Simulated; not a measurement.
A generated cell, not matched to a known phase here, of VIr$_{2}$: P6₂22 (No. 180), hP9; a = b = 4.6851 Å, c = 6.5873 Å, α = β = 90.00°, γ = 120.00°; V 3c (0.500, 0.000, 0.000); Ir 6i (0.171, 0.343, 0.000). Method: PBEsol (plane waves to 420 eV, PAW, scalar-relativistic). Element references, the lowest calculated here: Ir (Fm-3m), V (Im-3m).

Total energies (eV/atom, σ → 0; comparable only within this code, potentials and settings):

```
phase         E (eV/atom)
------------  -----------
VIr2 (P6₂22)    -8828.011
Ir (Fm-3m)     -11799.034
V (Im-3m)       -2885.289
```

**Question.** What is the formation energy of this P6₂22 form of VIr2 from the elements?

**Answer.** E_f = -8828.011 − [1 × (-2885.289) + 2 × (-11799.034)] / 3 = -0.23 eV/atom (-0.7 eV per formula unit).

A lower structure of this composition may exist.

Static energies, no anion corrections, no zero-point energy. Values are rounded to 0.01 eV/atom. Not shown to be the ambient phase of their composition (a lower form may be missing, and a cell relaxed within its start's symmetry can be a saddle point): VIr2 (P6₂22). Spin-orbit coupling is missing from these energies, which matters for elements this heavy. The compounds carry no spin polarisation.
